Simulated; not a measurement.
Question: Each is relaxed and computed with plane-wave PAW r²SCAN. Which is the only metal?
A) BaTiO3, P4mm (Ba on 1b, Ti on 1a, O on 2c, O on 1a)
B) Mg2TiO4, normal spinel (Ti on the tetrahedral sites)
C) TiC, P6_3/mmc (Ti on 2c, C on 2d)
D) TiO2, P3_121 (Ti on 3a, O on 6c)

Answer: C, TiC, P6_3/mmc (Ti on 2c, C on 2d). TiC: metal; Mg2TiO4: gap 5.00 eV; BaTiO3: gap 2.23 eV (indirect); TiO2: gap 4.06 eV (direct). Constructed cells (a structure type filled with these elements, in neither database checked): Mg2TiO4, normal spinel with Ti on the tetrahedral sites (the real compound is an inverse spinel, so this gap is not its own). Typed or built starts, not in the databases checked: TiC, P6_3/mmc (Ti on 2c, C on 2d). Not the usual ambient phase: TiC, P6_3/mmc (Ti on 2c, C on 2d); TiO2, P3_121 (Ti on 3a, O on 6c). Unstable at this level: BaTiO3, P4mm (Ba on 1b, Ti on 1a, O on 2c, O on 1a); TiO2, P3_121 (Ti on 3a, O on 6c). All cells were relaxed under the symmetry of their starts (and spin orders); stability against distortions was not tested throughout. Rows with no word on spin ran without spin polarisation. Scalar-relativistic: spin–orbit coupling is off unless named, which matters more the heavier the elements.

Potentials: the earlier of the program's two PAW sets.
